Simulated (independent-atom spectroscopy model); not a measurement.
## X-ray reflectivity of W / Cu / Si₃N₄ / GaAs / Si

Simulated: specular X-ray reflectivity by Parratt recursion with Névot-Croce roughness and Henke factors; no beam divergence or background; θ is the grazing angle of incidence, not 2θ. Photon energy 8047.8 eV; layers from the top.

```
layer  density (g/cm³)  thickness (nm)  roughness of its top (nm)
    W            19.16             9.8                       0.18
   Cu             8.87            3.01                       0.23
Si₃N₄             2.95            2.09                        0.7
 GaAs             4.78               2                       0.13
   Si             2.33       substrate                       0.67
```

(θ (°), log₁₀ R): (0.100, -0.01), (0.150, -0.02), (0.200, -0.03), (0.250, -0.04), (0.300, -0.05), (0.350, -0.06), (0.400, -0.08), (0.450, -0.11), (0.500, -0.17), (0.550, -0.30), (0.600, -0.56), (0.650, -1.09), (0.700, -1.62), (0.750, -1.52), (0.800, -1.49), (0.850, -1.60), (0.900, -1.75), (0.950, -1.88), (1.000, -2.06), (1.050, -2.41), (1.100, -2.83), (1.150, -2.59), (1.200, -2.28), (1.250, -2.18), (1.300, -2.26), (1.350, -2.52), (1.400, -3.01), (1.450, -3.59), (1.500, -3.24), (1.550, -2.94), (1.600, -2.82), (1.650, -2.83), (1.700, -2.93), (1.750, -3.10), (1.800, -3.35), (1.850, -3.67), (1.900, -3.84), (1.950, -3.66), (2.000, -3.45), (2.050, -3.33)

The reflectivity stays below one half from 0.6° on. Away from its ends the grid shows 4 minima deeper than 0.02 in log₁₀ R, and log₁₀ R is -3.3 at 2.05°.
